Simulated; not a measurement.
A structure of CdS relaxed with PBEsol (plane waves to 420 eV, PAW, scalar-relativistic); single points at other levels follow on the same geometry (PAW; HSE06 at 420 eV on a 8×8×8 k-mesh; no spin-orbit coupling). Space group Fm-3m (No. 225).

```
CdS
1.0
    0.00000     2.69883     2.69883
    2.69883     0.00000     2.69883
    2.69883     2.69883     0.00000
S Cd
1 1
Direct
  0.00000   0.00000   0.00000
  0.50000   0.50000   0.50000
```

```
level   gap (eV)      kind  conduction minimum
------  --------  --------  ------------------
PBEsol      0.13  indirect                   X
HSE06       1.24         –                   X
```

HSE06 gaps come from a coarse mesh plus a few chosen points, so they may be too large. No spin polarisation in the result.

The run could not lose the symmetry of its start.

The relaxed structure has the type that CdS is known to take under pressure; here it was relaxed at zero pressure, from a generated start.
